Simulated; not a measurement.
Is this Si3Ag stable against decomposition?

The calculation used DFT PBE, scalar-relativistic, plane waves, PAW. All cells share a 420 eV cutoff and Γ-centred k meshes spaced at most about 0.3 Å⁻¹ (about 0.25 or finer for metals, 2π included). No spin polarisation.

Formation energies are uncorrected and refer to the elements' standard structures at the same level.

Temperature and zero-point effects are left out.

The competitors are the elements and 1 reference phase of this chemical system (from databases or known types: SiAg3), relaxed at the same level; other known phases may be missing.

The candidate was reached from: Cu3Pd type (P4/mmm).

```cif
data_structure
_symmetry_space_group_name_H-M 'P 1'
_symmetry_Int_Tables_number 1
_cell_length_a 4.1783
_cell_length_b 4.1783
_cell_length_c 3.7305
_cell_angle_alpha 90.000
_cell_angle_beta 90.000
_cell_angle_gamma 90.000
_cell_volume 65.13
loop_
_atom_site_label
_atom_site_type_symbol
_atom_site_fract_x
_atom_site_fract_y
_atom_site_fract_z
_atom_site_occupancy
Si1 Si 0.00000 0.50000 0.50000 1
Si2 Si 0.50000 0.00000 0.50000 1
Si3 Si 0.50000 0.50000 0.00000 1
Ag1 Ag 0.00000 0.00000 0.00000 1
```

Question: Is it stable, and against what?

Answer: Not stable. Its formation energy is 0.546 eV/atom. The lowest competing mixture at this composition is this:

| phase | space group | source | share of atoms | ΔE_f (eV/atom) |
| --- | --- | --- | --- | --- |
| Si | - | element | 0.7500 | -0.0007 |
| Ag | - | element | 0.2500 | -0.0048 |

The lowest database cells of Si (-0.0007) and Ag (-0.0048) lie slightly below the reference, hence the non-zero entries.

The mixture lies at -0.002 eV/atom, and the candidate lies 0.55 eV/atom above it. The candidate matches no cell in the subsets of the Crystallography Open Database and the Materials Project at hand. The margin is far too high for a likely synthesis.
